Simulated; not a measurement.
# RaRh in the CsCl-type structure

The computed numbers are results of PBEsol, scalar-relativistic (no spin polarisation) in a plane-wave PAW code at 600 eV, 8×8×8 k-mesh, Gaussian smearing of 0.05 eV; PAW files: the program's generated set soft_2.

```xyz
2
Lattice="4.0490 0.0000 0.0000 0.0000 4.0490 0.0000 0.0000 0.0000 4.0490" Properties=species:S:1:pos:R:3 pbc="T T T"
Ra    0.0000    0.0000    0.0000
Rh    2.0245    2.0245    2.0245
```

This is a trial structure made by placing the elements on a prototype's sites, so it needn't be the stable form.

At this volume the pressure is -6.8 GPa, so the search was stopped short, and this level's equilibrium lies at a smaller volume.

Path: Γ–X–M–Γ–R–X | R–M, with Γ = (0.000, 0.000, 0.000), X = (0.000, 0.500, 0.000), M = (0.500, 0.500, 0.000), R = (0.500, 0.500, 0.500) in reciprocal vectors of the calculation's cell.

Bands as a text map, energy in eV from the Fermi level (dashes), each leg drawn with the same width:
```
  2.57 |    **   *     *  *      *   *  * *          
  2.25 |      ***   *               *      ***   *   
  1.93 |     *          **             *             
  1.61 |           *              *             *    
  1.29 |      *                       ***      *     
  0.96 |       *  *                *  *    *         
  0.64 |        **                   *   **   *      
  0.32 |         *******           ******   *********
  0.00 |-------------****---------*-**----*-*********
 -0.32 |*********  **   ********  *************      
 -0.64 |     *******    ****   ***** **** **  ***    
 -0.96 |    * *  *  ***** *     ***   *****    ******
 -1.29 |  ******************   *       *  **    * ***
 -1.61 |***  *     *    **  *** *                *   
 -1.93 |    *       ****  *                       ***
 -2.25 |                       *                     
 -2.57 |   *               *                         
 -2.89 |  *                                          
 -3.21 | *                  * *                      
 -3.54 |*                    *                       
 -3.86 |                                             
 -4.18 |                                             
 -4.50 |                                             
 -4.82 |                                             
 -5.14 |                                             
 -5.46 |                                             
 -5.79 |                                             
 -6.11 |                                             
        Γ      X      M      Γ      R      XR       M
```

(1) By these bands, is it a metal or an insulator, and if it has a gap, where are the band edges on this path?

Answer:

(1) A metal: bands cross the Fermi level.

The calculation's cell holds 37 valence electrons, an odd number. Without magnetic order each band takes two, so one stays part-filled and the crystal must be a metal. (Only strong correlation, outside this picture, could make a Mott insulator of it.)

Spin–orbit coupling, which matters for such heavy elements, is left out.

The PBEsol single point behind this (2 atoms in its input) needed 6.2 s of wall time on 4 threads (processor not recorded). The program was a development build.
